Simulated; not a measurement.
AlN:
```yaml
crystal:
  lattice:
    - [3.27573, 0.00000, 0.00000]
    - [-1.63787, 2.83687, 0.00000]
    - [0.00000, 0.00000, 4.10178]
  atoms:
    - { symbol: Al, position: [0.33333, 0.66667, 0.75000] }
    - { symbol: Al, position: [0.66667, 0.33333, 0.25000] }
    - { symbol: N, position: [0.33333, 0.66667, 0.25000] }
    - { symbol: N, position: [0.66667, 0.33333, 0.75000] }
```

Cartesian axes are those of the cell as given.

Problem. Give the high-frequency dielectric tensor and the Born effective charge tensors of the independent atoms from DFPT, plane-wave PAW LDA.

Solution. 
ε∞:
```
4.44  0.00  0.00
0.00  4.44  0.00
0.00  0.00  4.84
```
Z* of atom 1 (Al), rows: field, columns: displacement, in e:
```
2.53  0.00  0.00
0.00  2.53  0.00
0.00  0.00  3.11
```
Z* of atom 3 (N), rows: field, columns: displacement, in e:
```
-2.53   0.00   0.00
 0.00  -2.53   0.00
 0.00   0.00  -3.11
```

Space group P6_3/mmc. The first step of the workflow began from a Materials Project structure, measured or hypothetical; the Crystallography Open Database copy checked does not list it. It is not the phase usual at ambient conditions (wurtzite, space group No. 186). The cell was relaxed with LDA under the symmetry of its start; phonons on a q-mesh show no instability.

Potentials: the later of the program's two PAW sets.
